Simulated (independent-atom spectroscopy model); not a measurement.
Calculated for a thin film: kinematic factor at the mean atomic weight, Rutherford cross section in the laboratory frame with L'Ecuyer screening, area = atoms × cross section. Energy loss, isotope splitting and nuclear resonances are left out, resolution is ideal, and atoms about as light as the ion give no peak. Conditions: 2 MeV ⁴He ions, scattering angle 120°.

Question: Every element of the compound shows at least one peak. Which elements are present, and in what ratio?

| energy (keV) | relative intensity |
| --- | --- |
| 927 | 23.4 |
| 1214 | 13.7 |
| 1481 | 38.8 |
| 1695 | 100.0 |

In this model the signal per atom, relative to the largest, is 0.0585 for the peak at 927, 0.137 for the peak at 1214, 0.388 for the peak at 1481, 1.00 for the peak at 1695.

Answer: CaMgGeO₄. Assignments: 927 O, 1214 Mg, 1481 Ca, 1695 Ge. Intensity over signal per atom gives O 23.4/0.0585 ≈ 400, Mg 13.7/0.137 ≈ 100, Ca 38.8/0.388 ≈ 100, Ge 100.0/1.00 ≈ 100, in the ratio 4 : 1 : 1 : 1.
